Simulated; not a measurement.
Here is the system:

InSb:
```cif
data_In2Sb2
_chemical_formula_sum 'In2 Sb2'
_space_group_name_H-M_alt 'P63/mmc'
_space_group_IT_number 194
_space_group_name_Hall '-P 6c 2c'
_cell_length_a 4.23368
_cell_length_b 4.23368
_cell_length_c 7.34487
_cell_angle_alpha 90.000
_cell_angle_beta 90.000
_cell_angle_gamma 120.000
loop_
_atom_site_label
_atom_site_type_symbol
_atom_site_symmetry_multiplicity
_atom_site_Wyckoff_symbol
_atom_site_fract_x
_atom_site_fract_y
_atom_site_fract_z
_atom_site_occupancy
In1 In 2 a 0.00000 0.00000 0.00000 1
Sb1 Sb 2 c 0.33333 0.66667 0.25000 1
```

This is the r²SCAN-relaxed structure.

Question: All from DFT-r²SCAN with PAW potentials, unless another level is named. Predict the electronic character.

Answer: metallic (no gap).

Question: And the formation energy from the elements (no fitted shifts)?

Answer: -0.018 eV/atom.

Question: Next, the density of states at the Fermi level?

Answer: 0.48 states/eV per atom (mean over ±0.08 eV).

Question: And the gap with spin–orbit coupling?

Answer: none (metallic).

Space group P6_3/mmc (NiAs type). The start of the workflow was typed in or built on a structure type; neither database checked (COD, Materials Project) lists it. It is not the phase usual at ambient conditions (space group No. 216). The cell was relaxed with r²SCAN under the symmetry of its start; its stability against distortions is not shown here. The references are the lowest solids computed at this level, not always the standard phases. Scalar-relativistic: spin–orbit coupling is off unless named, which matters more the heavier the elements.

Potentials: the later of the program's two PAW sets.
